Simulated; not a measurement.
TiO2 in space group Pbcn (No. 60; Ti on 4c, O on 8d) under volume change, r²SCAN in a plane-wave PAW code, shape and atoms relaxed at each volume.

| V (Å³/atom) | E − E(relaxed) (meV/atom) | P (GPa) | gap on the k-mesh (eV) |
|---|---|---|---|
| 9.304 | 69.0 | 25.81 | 3.35 |
| 9.611 | 29.2 | 16.02 | 3.27 |
| 9.917 | 6.9 | 7.42 | 3.15 |
| 10.224 | 0.0 | 0.01 | 3.05 |
| 10.531 | [?] | [?] | [?] |
| 10.838 | 23.3 | -11.40 | 2.89 |
| 11.144 | [?] | [?] | [?] |

Complete the blanks.


- 11.144, E − E(relaxed) (meV/atom): 49.0
- 11.144, P (GPa): -15.28
- 11.144, gap on the k-mesh (eV): 2.86
- 10.531, E − E(relaxed) (meV/atom): 6.2
- 10.531, P (GPa): -6.28
- 10.531, gap on the k-mesh (eV): 2.96

What does a third-order Birch–Murnaghan fit give for V₀, B₀ and B′?

V₀ = 10.23 Å³/atom, B₀ = 221 GPa, B′ = 4.7.

How does the gap respond to pressure near equilibrium?

It widens under compression, from 3.05 eV at 0.01 GPa to 3.15 eV at 7.42 GPa, and narrows under tension, to 2.96 eV at -6.28 GPa (for the gap sampled on this mesh).

This is a known high-pressure phase of the composition, computed here without temperature; the reference cell (10.224 Å³/atom) is relaxed at zero pressure. Symmetry was held in the r²SCAN relaxation; of distortions, only those at the zone centre were tested. No spin polarisation was allowed.

Potentials: the earlier of the program's two PAW sets. The files were generated under PBE; for other functionals the program regenerates the frozen cores, and for LDA and PBEsol the local potential too.
